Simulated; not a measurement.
TaO3:
```yaml
crystal:
  lattice:
    - [3.92543, 0.00000, 0.00000]
    - [0.00000, 3.92543, 0.00000]
    - [0.00000, 0.00000, 3.92543]
  atoms:
    - { symbol: Ta, position: [0.50000, 0.50000, 0.50000] }
    - { symbol: O, position: [0.00000, 0.50000, 0.50000] }
    - { symbol: O, position: [0.50000, 0.00000, 0.50000] }
    - { symbol: O, position: [0.50000, 0.50000, 0.00000] }
```
The run is spin-polarised; directions of the spins, atom by atom: ↓ ↑ ↑ ↑ (about -0.13 μB on Ta and 0.35 μB on each O).

Relaxed with PBEsol. Special points in fractions of this cell's reciprocal vectors: Γ (0.000, 0.000, 0.000); X (0.000, 0.500, 0.000); M (0.500, 0.500, 0.000); R (0.500, 0.500, 0.500).

List the band energies nearest the Fermi level at these points for PBEsol in a plane-wave PAW code.

In eV from the Fermi level; about four levels below and three above (degenerate sets whole), none deeper than 8.9 eV; points with the same levels are listed once.

```json
[
 {"k": "Γ ↑", "below": "-0.95 -0.95 -0.95 -0.61 -0.61 -0.61", "above": "3.09 3.09 3.09"},
 {"k": "X ↑", "below": "-1.91 -1.91 -1.18 -0.69 -0.69", "above": "3.16 5.71 5.71"},
 {"k": "M ↑", "below": "-2.46 -2.46 -1.55 -1.55 -1.38", "above": "0.02 5.76 5.76"},
 {"k": "R ↑", "below": "-5.25 -4.21 -4.21 -4.21", "above": "0.03 0.03 0.03"},
 {"k": "Γ ↓", "below": "-0.31 -0.31 -0.31 -0.15 -0.15 -0.15", "above": "3.01 3.01 3.01"},
 {"k": "X ↓", "below": "-1.47 -0.57 -0.19 -0.19", "above": "3.08 5.88 5.88"},
 {"k": "M ↓", "below": "-2.03 -2.03 -1.12 -0.97 -0.97", "above": "0.71 5.92 5.92"},
 {"k": "R ↓", "below": "-5.09 -3.84 -3.84 -3.84", "above": "0.72 0.72 0.72"}
]
```

Space group Pm-3m (ReO3 type). The workflow started from a Materials Project entry (that database holds measured and hypothetical structures alike); the Crystallography Open Database copy checked does not list it. Its standing as an ambient phase is unchecked. The PBEsol relaxation kept the cubic symmetry of its start; whether a distortion lowers the energy is not shown. Magnetic state: ferrimagnetic, the only order run, not a proven ground state. The moments sit mainly on the three O atoms; no antiferromagnetic order was tried. No Hubbard U is applied. Scalar-relativistic: spin–orbit coupling is off unless named, which matters more the heavier the elements.

Potentials: the later of the program's two PAW sets.
